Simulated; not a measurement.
hypothetical Mo (simple cubic)

Space group Pm-3m (No. 221); a = b = c = 2.599 Å, α = β = γ = 90.00°

```tsv
atom	site	symmetry	x	y	z
Mo	1a	m-3m	0.0000	0.0000	0.0000
```

The relaxed cell is deformed in two ways at once: its volume V is scaled, and at that volume it is stretched along z (the c axis of the conventional cell) so that c/a changes. Fractional atomic positions are held.

These are PBE (plane waves to 420 eV, PAW, scalar-relativistic) values and carry that method's errors. k mesh 18×18×18 (Γ-centred), Fermi-Dirac smearing 0.05 eV. The energy includes the smearing's −TS. With partly filled bands, the response to shear is sensitive to the k mesh, so small differences along c/a are uncertain. Mo is run without spin polarisation. Mo was placed on the given prototype; in this space group it isn't among the measured cells at hand, so it is a hypothetical phase, unless it forms under other conditions; the measured ambient cells at hand have space group No. 229. Mo was relaxed with its symmetry unable to fall. The zero of ΔE is the relaxed starting cell.

Question: Predict the ΔE (kJ/mol of atoms) at all points of the grid V/V₀ = 0.960, 0.980, 1.000, 1.020, 1.040 by (c/a)/(c/a)₀ = 0.920, 0.960, 1.000, 1.040, 1.080.

Answer: ΔE (kJ/mol of atoms), with V/V₀ across and (c/a)/(c/a)₀ down:

```
(c/a)/(c/a)₀ \ V/V₀  0.960  0.980  1.000  1.020  1.040
-------------------  -----  -----  -----  -----  -----
0.920                  9.8    7.9    7.0    6.9    7.6
0.960                  3.6    2.2    1.6    1.9    2.9
1.000                  1.7    0.4    0.0    0.4    1.5
1.040                  3.5    2.1    1.5    1.8    2.9
1.080                  8.2    6.5    5.8    5.8    6.6
```

(Under strain, the slope of the energy per volume gives the stress and its curvature an elastic modulus.)
